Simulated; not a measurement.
Relaxed-ion elastic tensor of Si (diamond, Fd-3m) in GPa (Voigt order), PBEsol in a plane-wave PAW code; density 2.33 g/cm³, 20.05 Å³ per atom.

```
 157  62.6  62.6   0.0   0.0   0.0
62.6   157  62.6   0.0   0.0   0.0
62.6  62.6   157   0.0   0.0   0.0
 0.0   0.0   0.0  73.6   0.0   0.0
 0.0   0.0   0.0   0.0  73.6   0.0
 0.0   0.0   0.0   0.0   0.0  73.6
```

**Question.** Is the crystal mechanically stable?

**Answer.** Yes: the smallest eigenvalue of C is 73.6 GPa.

**Question.** Work out the Voigt, Reuss and Hill averages.

**Answer.** K_V = 94.0, K_R = 94.0, K_H = 94.0; G_V = 63.0, G_R = 60.1, G_H = 61.6 GPa.

**Question.** Give Young's modulus, Poisson's ratio, Pugh's ratio and the universal anisotropy index.

**Answer.** E = 9KG/(3K + G) = 152 GPa; ν = 0.23; K/G = 1.53 (brittle by the Pugh limit of 1.75); A_U = 5G_V/G_R + K_V/K_R − 6 = 0.24.

**Question.** Estimate the sound speeds and the Debye temperature.

**Answer.** v_l = √((K + 4G/3)/ρ) = 8700 m/s, v_t = √(G/ρ) = 5140 m/s, mean 5700 m/s; Θ = (h/k)(3n/4πV)^(1/3) v_m = 625 K.

**Question.** Give the Zener ratio and Young's modulus along [100], [110] and [111].

**Answer.** A = 2C44/(C11 − C12) = 1.56; 1/E = S11 − 2(S11 − S12 − S44/2)Γ with Γ = 0, 1/4, 1/3 gives 121, 158, 175 GPa.

**Question.** Solve the Christoffel equation for the three sound speeds along [100], [110], [111].

**Answer.** Eigenvalues of C_ijkl n_j n_l equal ρv². In km/s, slowest first: [100] 5.63, 5.63, 8.21; [110] 4.50, 5.63, 8.88; [111] 4.90, 4.90, 9.09.

Symmetry was held in the PBEsol relaxation.

Potentials: the earlier of the program's two PAW sets. The files were generated under PBE; for other functionals the program regenerates the frozen cores, and for LDA and PBEsol the local potential too.
